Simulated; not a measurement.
An input:

Input:
```yaml
crystal:
  lattice:
    - [-2.5436717837, 2.5436717837, 1.4433138654]
    - [2.5436717837, -2.5436717837, 1.4433138654]
    - [2.5436717837, 2.5436717837, -1.4433138654]
  atoms:
    - { symbol: Ga, position: [0.25, 0.75, 0.5] }
    - { symbol: As, position: [0.0, 0.0, 0.0] }
kpoints:
  mp_grid: { grid: [16, 16, 16] }
  band_path:
    path:
      - [[0.0, 0.0, 0.0], [0.0, 0.0, 0.5], [-0.5, 0.5, 0.5], [0.0, 0.0, 0.0], [0.3304895374, 0.3304895374, -0.3304895374]]  # Γ-X-M-Γ-Z
      - [[-0.3304895374, 0.6695104626, 0.3304895374], [-0.5, 0.5, 0.5]]  # Z_0-M
      - [[0.0, 0.0, 0.5], [0.25, 0.25, 0.25], [0.0, 0.5, 0.0], [0.0, 0.0, 0.0]]  # X-P-N-Γ
    npoints: 14
hamiltonian:
  xc: r2scan
  pseudopotentials: { paw: { folder: ./paw }, kind: paw }
scf:
  n_extra_bands: 8
  convergence: { dr2_threshold: 0.0000000001 }
  occupations: { method: gaussian, width: 0.05 }
checkpoint: { write: metal.run }
output:
  forces: true
  stress: true
  eigenvalues: true
  cutoff_correction: 700 eV
  dos:
    e_range: [-15.0, 12.0]
    de: 0.05
    nscf_kmesh: { grid: [25, 25, 25] }
    projected: { site_lists: { cell: [As, Ga] } }
```

How many symmetry operations and irreducible k-points will the run report?

8 operations, 349 of 4096 k-points.

With a cutoff of 500 eV, how many plane waves at Γ?

933.

It took around 100 core-seconds (rough) on shared server cores.

Space group I-4m2. The first step of the workflow began from a Materials Project structure, measured or hypothetical; the Crystallography Open Database copy checked does not list it. It is not the phase usual at ambient conditions (space group No. 216). The r²SCAN relaxation kept the symmetry of its start; of distortions, only those at the zone centre were tested.

Potentials: the earlier of the program's two PAW sets. The files were generated under PBE; for other functionals the program regenerates the frozen cores, and for LDA and PBEsol the local potential too.

The program is a plane-wave DFT code.
